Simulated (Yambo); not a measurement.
Material: Ca$_{3}$PN (anti-perovskite, space group Pm-3m, No. 221); a = b = c = 4.7117 Å, α = β = γ = 90.00° (5 atoms in the cell). The geometry is that of Materials Project entry mp-11824, symmetrised and not relaxed again.

With LDA (pw.x of Quantum ESPRESSO, ONCV potentials, scalar-relativistic), the gap between the mesh's edge points (Γ → Γ) is 0.716 eV.

Question: By how much does one-shot G0W0 (Yambo; 4×4×4 Γ-centred k mesh, 152 bands and a 7 Ry block in the screening, 152 bands in G with the Bruneval-Gonze terminator, plasmon pole fitted at 27.2 eV) open this gap, and what gap results?

Answer: The correction is 0.992 eV, giving 1.708 eV, 2.4 times the LDA value.  Nearest settings tried, and what they do to the gap: 119 bands in W, 119 bands in G: -2 meV; 6 Ry block (203 vectors against 257): -41 meV; 2×2×2 mesh: -111 meV. So the settings aren't converged at that level. The cell is held in this high symmetry; tilts and polar distortions were not searched.
